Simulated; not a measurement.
Compounds of Lu: energies of formation from the elements

All-electron LAPW under PBE, scalar-relativistic, energies extrapolated to zero smearing, at cells relaxed on PAW files: LuP (Fm-3m), a = 5.53 Å, b = 5.53 Å, c = 5.53 Å, α = 90.00°, β = 90.00°, γ = 90.00°; LuPb₂ (I4/mmm), a = 3.89 Å, b = 3.89 Å, c = 11.47 Å, α = 90.00°, β = 90.00°, γ = 90.00°; LuTe (Fm-3m), a = 6.05 Å, b = 6.05 Å, c = 6.05 Å, α = 90.00°, β = 90.00°, γ = 90.00°; LuSb (Fm-3m), a = 6.09 Å, b = 6.09 Å, c = 6.09 Å, α = 90.00°, β = 90.00°, γ = 90.00°; LuAs (Fm-3m), a = 5.70 Å, b = 5.70 Å, c = 5.70 Å, α = 90.00°, β = 90.00°, γ = 90.00°; LuHg (Pm-3m), a = 3.65 Å, b = 3.65 Å, c = 3.65 Å, α = 90.00°, β = 90.00°, γ = 90.00°.

The elements are taken as As grey As, Hg alpha-Hg, Lu hcp, P black P, Pb fcc, Sb A7, Te trigonal Te, by the same method, without zero-point or thermal terms. PBE lacks dispersion, which leaves layered or molecular solids underbound, be they references or the compound itself. The structures needn't be the ground states, and some are hypothetical. Spin–orbit coupling is left out, and cells without a listed moment are non-magnetic or ran without spin. k spacings are 0.16 to 0.3 Å⁻¹, smearing 0.02 to 0.05 eV.

```tsv
compound	ΔE LAPW (eV/atom)	PAW − LAPW (meV/atom)	V (Å³/atom)	volume change by scalar relativity (%)
LuP (Fm-3m)	-1.579	-1.3	21.09	?
LuPb₂ (I4/mmm)	?	0.0	28.86	–
LuTe (Fm-3m)	-1.043	-0.7	27.63	–
LuSb (Fm-3m)	-0.997	-0.1	28.27	-4.3
LuAs (Fm-3m)	-1.435	-0.4	23.11	-4.4
LuHg (Pm-3m)	-0.450	0.5	24.38	-13.4
```

Task: Fill in "ΔE LAPW (eV/atom)" for the row "LuPb₂ (I4/mmm)".

Result: -0.119.

Task: What belongs in the row "LuP (Fm-3m)", column "volume change by scalar relativity (%)"?

Result: -4.7.

Cost: 21 timed runs behind this (inputs of 2 to 3 atoms) took 5.7 s to 6.7 min of wall time each (median 39 s), on one thread of various Arm Neoverse and Intel Xeon processors. Launch command of the longest: `dft run input.yaml --threads 1 --pin off --max-ram 3072MiB --backend cpu --events-out ev --progress --plain --runs-dir out`. The hosts were shared, so the times are rough. The program was a development build.
